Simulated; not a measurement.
A starting guess for HfScTaN₃:

```yaml
crystal:
  lattice:
    - [3.20000, 0.00000, 0.00000]
    - [-1.60000, 2.77128, 0.00000]
    - [0.00000, 0.00000, 7.86000]
  atoms:
    - { symbol: Hf, position: [0.00000, 0.00000, 0.00000] }
    - { symbol: Sc, position: [0.33333, 0.66667, 0.33333] }
    - { symbol: Ta, position: [0.66667, 0.33333, 0.66667] }
    - { symbol: N, position: [0.66667, 0.33333, 0.16667] }
    - { symbol: N, position: [0.00000, 0.00000, 0.50000] }
    - { symbol: N, position: [0.33333, 0.66667, 0.83333] }
```

Question: What pressure and largest force component does PBEsol (plane waves, PAW) find here?

Answer: -15.8 GPa and 0.65 eV/Å.

Question: Cell and atoms are relaxed under the start's symmetry. What changes?

Answer: The volume shrinks by 5.9 % and the energy changes by -43 meV/atom; space group P3m1. Structure at the end of this first relaxation, on a coarse k-mesh:
```yaml
crystal:
  lattice:
    - [3.14131, 0.00000, 0.00000]
    - [-1.57066, 2.72045, 0.00000]
    - [0.00000, 0.00000, 7.67133]
  atoms:
    - { symbol: Hf, position: [0.00000, 0.00000, 0.99608] }
    - { symbol: Sc, position: [0.33333, 0.66667, 0.33814] }
    - { symbol: Ta, position: [0.66667, 0.33333, 0.66716] }
    - { symbol: N, position: [0.66667, 0.33333, 0.16458] }
    - { symbol: N, position: [0.00000, 0.00000, 0.50490] }
    - { symbol: N, position: [0.33333, 0.66667, 0.82914] }
```

The start of the workflow was typed in or built on a structure type; neither database checked (COD, Materials Project) lists it. Whether it is the stable phase at ambient conditions was not checked. The PBEsol relaxation kept the symmetry of its start; its stability against distortions is not shown here. The run is not spin-polarised. Scalar-relativistic: spin–orbit coupling is off unless named, which matters more the heavier the elements.

Potentials: the later of the program's two PAW sets.
